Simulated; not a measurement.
**InGa3As2: balancing the decomposition**

These are results of an electronic-structure code, DFT PBE, scalar-relativistic, plane waves, PAW, not measurements. Settings: cutoff 420 eV, Γ-centred meshes spaced at most about 0.3 Å⁻¹, and about 0.25 Å⁻¹ or finer for metals (2π included), Gaussian smearing. No spin polarisation.

The zero of energy is the elements' standard structures at the same level; no fitted shifts are applied.

Temperature and zero-point effects are left out. The reference form of As is held partly by dispersion forces, which this level lacks.

A trial structure of InGa3As2 (reached from: CeGa2Ni3 type (Cmmm); relaxed: space group Cmmm (No. 65), a = 5.683 Å, b = 9.663 Å, c = 4.843 Å) has a formation energy of 0.137 eV/atom. At its composition the lowest mixture among the elements and 9 reference phases computed alike (others may be missing) consists of these:

| phase | source | ΔE_f (eV/atom) |
| --- | --- | --- |
| In (solid) | element | -0.002 |
| Ga (solid) | element | -0.001 |
| GaAs (F-43m) | COD | -0.352 |

The lowest database cells of In (-0.002) and Ga (-0.001) lie slightly below the reference, hence the non-zero entries.

**Question.** Write the balanced decomposition and find its energy per atom, per formula unit and per mole of formula units.

**Answer.** Balancing In, Ga and As gives InGa3As2 → In + Ga + 2 GaAs. The left side holds 6 atoms, and the products take 1/6 (In), 1/6 (Ga) and 4/6 (GaAs) of them. The mixture therefore lies at 1/6 × (-0.002) + 1/6 × (-0.001) + 4/6 × (-0.352) = -0.235 eV/atom. The reaction energy is -0.235 − (0.137) = -0.372 eV/atom. Times 6 atoms that is -2.232 eV per InGa3As2, and times 96.485 it is -215 kJ per mole of InGa3As2. Decomposition is downhill, so the trial structure is unstable against this mixture.
